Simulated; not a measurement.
Input:

MgO (wurtzite)

```cif
data_Mg2O2
_chemical_formula_sum 'Mg2 O2'
_space_group_name_H-M_alt 'P63mc'
_space_group_IT_number 186
_space_group_name_Hall 'P 6c -2c'
_cell_length_a 3.30273
_cell_length_b 3.30273
_cell_length_c 5.02087
_cell_angle_alpha 90.000
_cell_angle_beta 90.000
_cell_angle_gamma 120.000
loop_
_atom_site_label
_atom_site_type_symbol
_atom_site_symmetry_multiplicity
_atom_site_Wyckoff_symbol
_atom_site_fract_x
_atom_site_fract_y
_atom_site_fract_z
_atom_site_occupancy
Mg1 Mg 2 b 0.33333 0.66667 0.00375 1
O1 O 2 b 0.33333 0.66667 0.40085 1
```

E(V) scan at fixed shape, V₀ the volume above. The atoms relax within the cell's symmetry.

The numbers are results of PBEsol (plane waves to 420 eV, PAW, scalar-relativistic), not measurements. k mesh 11×11×7 (Γ-centred), Fermi-Dirac smearing 0.05 eV. E stands for the smeared free energy. Stress and pressure are positive under compression. With the shape held, the modulus is that of even scaling; a crystal free to change shape is softer. MgO was relaxed with its symmetry unable to fall. This structure of MgO comes from the Materials Project and wasn't matched to a measured cell, so whether it has been observed is unchecked; the measured ambient cells at hand have space group No. 225. ΔE is measured from the relaxed starting cell.

The scan covers V/V₀ from 0.900 to 1.100 in 11 points.

Q: What is ΔE at V/V₀ = 0.900?

A: 53.0 meV/atom.

Q: What pressure does the cell carry at V/V₀ = 0.900?

A: 15.6 GPa.

Q: What is ΔE at V/V₀ = 1.100?

A: 37.7 meV/atom.

(A scan under strain: stresses follow from slopes of the energy per volume, elastic moduli from its curvatures.)
